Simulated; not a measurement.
A run. Input:

Input:
```yaml
crystal:
  lattice:
    - [4.8758292527, 0.0, 0.0]
    - [0.0, 4.8758292527, 0.0]
    - [0.0, 0.0, 4.8758292527]
  atoms:
    - { symbol: Gd, position: [0.5, 0.5, 0.0], spin: 7.48 }
    - { symbol: Gd, position: [0.0, 0.5, 0.5], spin: 7.48 }
    - { symbol: Gd, position: [0.5, 0.0, 0.5], spin: 7.48 }
    - { symbol: N, position: [0.5, 0.5, 0.5], spin: -0.18 }
    - { symbol: In, position: [0.0, 0.0, 0.0], spin: -0.33 }
kpoints:
  mp_grid: { grid: [9, 9, 9] }
hamiltonian:
  xc: r2scan
  pseudopotentials: { kind: paw }
magnetization: { spin_polarized: true }
scf:
  occupations: { method: gaussian, width: 0.05 }
checkpoint: { read: metal.run }
output: { bader: true, populations: true }
```

Output (shortened):

```
Gd: projections on atomic orbitals take those of the free atom [Kr 4d10] 4f7 5s2 5p6 5d1 6s2, of charge +0.00 (hamiltonian.pseudopotentials.projection_atoms) …
Pseudopotential: Gd, paw, valence charge 18
Pseudopotential: N, paw, valence charge 5
Pseudopotential: In, paw, valence charge 13
Functional definition: r2SCAN
Crystal: 5 atoms, lattice volume = 115.917 Å³
Basis set: ecut = 500 eV, 2945 PW (Γ), exchange–correlation on 144×144×144 points (64 copies of the dense FFT grid, shifted against one another)
Bands: 57, of which v1, the nominal top of the filled ones, is band 36 counted from 1 (35 counted from 0)
Symmetry: 48 space group operations
Space group: Pm-3m (ITA 221), of the structure as read, at distance tolerance 4.9e-5 Å
k-points: 35 of 729
Stability of the state it starts from, as read at its close in the collinear treatment (another_mixer)
Starting moments: Σ|m| = 22.95 μB on 5 of 5 sites; this step starts from the density that it was given
iter 1 solved again at ethr=3.29e-8 eV; its pass at ethr=3.10e-3 eV (dr2=2.37e-5 eV) is discarded
SCF iter   1: F=—  HF=-34040.731241 eV  |F-HF|=—  |Δ(HF+E_count)|=         —  Δρ=2.55e-7 (↑2.55e-7 ↓2.20e-7)  dr2=6.90e-11  dr2_τ=9.16e-12  dr2_m=3.52e-11  M=21.939 μB ∫|m|=22.757 μB  β_m=1.20  ethr=3.29e-8  ⟨swp⟩=4.0  Hψ=26318  notcnv=0
preconditioner: auto → Kerker (q_TF=auto, 2.520 Å⁻¹)
spin=Collinear: Kerker preconditioning applied to the charge; magnetization (m = ρ↑ − ρ↓) channel mixes plain (no charge-response kernel on spin).
SCF iter   2: F=-34040.731241 eV  HF=-34040.731241 eV  |F-HF|=0.00e0  |Δ(HF+E_count)|=   3.66e-8  Δρ=2.17e-7 (↑2.17e-7 ↓1.56e-7)  dr2=5.38e-11  dr2_τ=7.27e-12  dr2_m=2.65e-11  M=21.939 μB ∫|m|=22.757 μB  ethr=1.00e-12  ⟨swp⟩=9.0  Hψ=16583  notcnv=0
SCF 1 converged in 2 iterations: F = -34040.731241 eV  dr2 = 5.38e-11
Stability not checked (another_mixer)
SCF converged after 2 iterations
Magnetization: 21.9394 μB (46.9697 up, 25.0303 down)
Absolute magnetization: 22.7614 μB (∫|ρ↑−ρ↓|, with the PAW one-centre terms)
Spin contamination: 0.1164 ħ² per cell (⟨S²⟩ above its minimum at these occupations)
Per-site moments (μB) at R_I (Å): [(7.020290244909112, 1.005639783369375), (7.020290244909111, 1.005639783369375), (7.020290244909114, 1.005639783369375), (-0.16224951017156428, 1.005639783369375), (-0.1961596763052893, 1.4221894205029113)]
Free energy (F): -34040.731241 eV
Harris-Foulkes:  -34040.731241 eV  (|F-HF|=0.00e0)
Internal energy: -34040.729045 eV  (E = F + TS)
E sigma→0 (E₀):  -34040.730143 eV
Entropy (-TS):   -0.002196 eV (-0.439 meV/atom)
Fermi energy:    13.705082 eV
--- Per-component energies (eV) ---
  E_band       = -24.740892
  E_kinetic    = 1589.596339
  E_local      = -7209.627112  (includes V_loc(G=0)·N_el)
  E_nonlocal   = 1261.198634
  E_hartree    = 2968.142876
  E_xc         = -942.295050
  E_vxc        = -1046.920634  (∫ρ·V_xc dr)
  E_paw        = -23714.269447  (= ΣΔE_a)
  E_vpaw       = -613.588319  (= ΣTr[D̂ρ^β])
  E_aug_tail   = 0.000024  (compensation charges beyond the density's cutoff)
  E_vtau       = 58.314450  (kinetic-family band-sum trace: ∫τ·v_τ [+ j·A + Jᵃ·Aᵃ] dr)
  E_ewald      = -7995.429265
  E_core_change = 1.953957  (= ΣΔE_core)
  E_smearing   = -0.002196  (= −TS)
  E_closure    =  0.000000  (closes the sum)
  Σ components = -34040.731241   (vs F -34040.731241, Δ=0.00e0)
  [band-id]    e_kinetic+e_local+e_nonlocal+2·e_hartree+e_vxc+e_vpaw+e_augmentation_tail+e_vtau = -24.740867   (vs E_band -24.740892, Δ=2.53e-5)
--- Band table (eV; the first three rows and the last of 70) ---
  k-point 0 ↑: bands = ["-33.4720", "-33.3558", "-33.3558", "-10.5985", "-10.5985", "-10.5985", "-10.1406", "-10.1406", "-10.1406", "-9.8806", "-9.8806", "-9.8806", "-1.6568", "-0.6574", "-0.6574", "-0.6574", "-0.6492", "-0.6492", "6.7314", "7.9984", …
  k-point 1 ↑: bands = ["-33.4689", "-33.3589", "-33.3558", "-10.5865", "-10.5865", "-10.5849", "-10.1450", "-10.1450", "-10.1428", "-9.9127", "-9.8897", "-9.8897", "-1.5864", "-0.6573", "-0.6556", "-0.6556", "-0.6477", "-0.6469", "6.8221", "7.9925", …
  k-point 2 ↑: bands = ["-33.4601", "-33.3676", "-33.3557", "-10.5532", "-10.5532", "-10.5434", "-10.1588", "-10.1588", "-10.1484", "-10.0002", "-9.9128", "-9.9128", "-1.4038", "-0.6570", "-0.6511", "-0.6511", "-0.6438", "-0.6409", "7.0783", "7.9738", …
  k-point 34 ↓: bands = ["-29.6457", "-29.6410", "-29.6410", "-8.8303", "-7.8906", "-7.8861", "-7.8861", "-7.1713", "-7.1713", "-7.1655", "-7.0476", "-7.0476", "-0.6907", "-0.6906", "-0.6906", "-0.6497", "-0.6497", "0.2780", "7.8315", "8.7767", "8.7810", …
--- Löwdin populations: 5 sites ---
  site symbol       q [e]    m [muB]
     0     Gd     17.4959     7.4751
     1     Gd     17.4959     7.4751
     2     Gd     17.4959     7.4751
     3      N      5.6747    -0.1756
     4     In     13.7322    -0.3295
  spilling = 0.001465 (of n_electrons = 72.000000)
--- Bader charges: 5 sites ---
  site symbol  charge [e]  shift [e]    m [muB]
     0     Gd      1.3456     0.0005     7.3507
     1     Gd      1.3456     0.0005     7.3507
     2     Gd      1.3456     0.0005     7.3507
     3      N     -1.9238     0.0014    -0.0092
     4     In     -2.1129     0.0000    -0.1036
  shift: an alarm, by how much a part of what the PAW files miss would move the charge. Where it is large, compare
  with a run on PAW files of another source; a small one proves nothing
  estimated error of the sums over rays = 6.4e-4 e
```

Cost: around 70 core-seconds (rough) on shared cores.

The workflow started from an entry of the Crystallography Open Database (COD). Its standing as an ambient phase is unchecked. Symmetry was held in the r²SCAN relaxation; whether a distortion lowers the energy is not shown. The final state is ferromagnetic, not a proven ground state. Caveat: open 4f shells can settle in a state that is not the lowest. Other orbital occupations within this spin state were not tried. No Hubbard U is applied. Scalar-relativistic: spin–orbit coupling is off unless named, which matters more the heavier the elements.

Potentials: the later of the program's two PAW sets.

The program is a plane-wave DFT code.
